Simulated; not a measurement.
BN:
```cif
data_BN
_chemical_formula_sum 'B1 N1'
_space_group_name_H-M_alt 'P 1'
_space_group_IT_number 1
_cell_length_a 3.53137
_cell_length_b 3.53137
_cell_length_c 3.53137
_cell_angle_alpha 41.252
_cell_angle_beta 41.252
_cell_angle_gamma 41.252
loop_
_space_group_symop_operation_xyz
  'x, y, z'
loop_
_atom_site_label
_atom_site_type_symbol
_atom_site_fract_x
_atom_site_fract_y
_atom_site_fract_z
_atom_site_occupancy
B1 B 0.99974 0.99974 0.99974 1
N1 N 0.33269 0.33269 0.33269 1
```

Relaxed with LDA.

Decompose the optical modes at the zone centre into irreducible representations, and say which are infrared and Raman allowed.

Point group 3m: Γ_opt = A1 + E. Infrared: A1, E. Raman: A1, E.

Assign frequencies (DFPT, LDA (plane waves, PAW); without the LO–TO term).

A1 759, E 1388 cm⁻¹.

Space group R3m. The workflow started from a Materials Project entry (that database holds measured and hypothetical structures alike); the Crystallography Open Database copy checked does not list it. It is not the phase usual at ambient conditions (space group No. 186, 194, 216). The LDA relaxation kept the symmetry of its start; whether a distortion lowers the energy is not shown. A crystal of weakly bound layers computed without a dispersion correction: the cell and the soft elastic constants depend strongly on that.

Potentials: the earlier of the program's two PAW sets. The files were generated under PBE; for other functionals the program regenerates the frozen cores, and for LDA and PBEsol the local potential too.
